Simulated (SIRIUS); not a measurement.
Consider a self-consistent single point of InSb (F-43m, 2 atoms in the cell; from Materials Project mp-20012, changed as shown).

```xyz
2
Lattice="0.0000 3.3817 3.3817 3.3817 0.0000 3.3817 3.3817 3.3817 0.0000" Properties=species:S:1:pos:R:3 pbc="T T T"
In     0.0000     0.0000     0.0000
Sb     1.6908     1.6908     1.6908
```

Level of theory: PBE, SSSP 1.1.2 precision PBE pseudopotentials (plane waves; SIRIUS).

SIRIUS settings:

```
setting                                                                     value
--------------------------------------  -----------------------------------------
parameters.ngridk                                                           6 6 6
parameters.xc_functionals                            [XC_GGA_X_PBE, XC_GGA_C_PBE]
parameters.gk_cutoff                                                 9.487 1/bohr
parameters.pw_cutoff                                                    30 1/bohr
parameters.smearing                                                      gaussian
parameters.smearing_width                                           0.00367493 Ha
potentials                              SSSP 1.1.2 precision PBE pseudopotentials
parameters.electronic_structure_method                            pseudopotential
parameters.num_bands                                                           18
parameters.num_mag_dims                                                         0
parameters.num_dft_iter                                                       100
parameters.energy_tol                                                    1e-07 Ha
parameters.density_tol                                                      1e-06
mixer.type                                                               anderson
mixer.beta                                                                    0.3
mixer.use_hartree                                                           false
```

Results:

- Number of valence electrons = 28
- Number of bands = 18
- Number of k-points after the program's reduction = 16
- Number of plane waves (most at a k-point) = 7631
- Number of SCF iterations = 28
- FFT grid = 90 × 90 × 90
- Free energy E − TS = -4487.2830 eV
- Fermi level (on the code's own zero) = 5.88 eV
- Pressure = -1.89 GPa

Stress (GPa, positive for compression):
```
-1.89   0.00   0.00
 0.00  -1.89   0.00
 0.00   0.00  -1.89
```

For comparison: a first run was changed to give this one (volume scaled by 1.06), and from it to this one the free energy goes up by 12.4 meV/atom and the pressure goes from -0.01 to -1.89 GPa.

The structure comes from a collection of computed structures, made at another level of theory; the collection holds predicted forms beside known ones. No clean gap shows at this smearing width and mesh (spacing up to 0.27 Å⁻¹); the mesh is coarse for partly filled bands, so the values carry mesh errors. Semi-local functionals can close small gaps.

Cost on one core: roughly 100 core-seconds.
